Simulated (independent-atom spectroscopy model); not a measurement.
**CdGeAs₂: X-ray fluorescence**

Material: CdGeAs₂, density 5.494 g/cm³ (from a DFT-relaxed cell). Calculated with the Sherman equation for a thick sample under monochromatic light: primary fluorescence only, ideal detector. Only a fixed set of main lines is modelled (Kα, Kβ; from Sc Lℓ, Lη, Lα, Lβ1-4,6,15, Lγ1-3; from Gd Mα and Mβ, which are rough), and Siegbahn partners within 80 eV are merged at their weighted mean. Lines under 1 keV or 0.3 % are left out.

Input settings:

```yaml
task: "xrf"
elements: ["Cd", "Ge", "As"]
counts: [1, 1, 2]
density: 5.494   # g/cm^3
photon_energy: 20.216   # keV
incidence_angle: 45   # deg
take_off_angle: 45   # deg
```

Conditions: 20.216 keV photons, incidence 45°, take-off 45° from the surface.

```
energy (keV)  assignment  relative intensity  depth (μm)
       9.876    Ge Kα1,2                38.3          12
      10.532    As Kα1,2               100.0          14
      10.980    Ge Kβ1,3                 6.6          15
      11.724    As Kβ1,3                12.4          12
      11.864      As Kβ2                0.47          12
```

The depth is the 1/e sampling depth of each line in this geometry.

Question: How do the shares of the listed intensity compare with the atomic fractions?

Answer: As: 71.5 % of the intensity, 50.0 % of the atoms; Ge: 28.5 % of the intensity, 25.0 % of the atoms. Excitation, fluorescence yield and absorption in the matrix differ from line to line. No peak is listed for Cd (not excited, outside the range or under the cut).
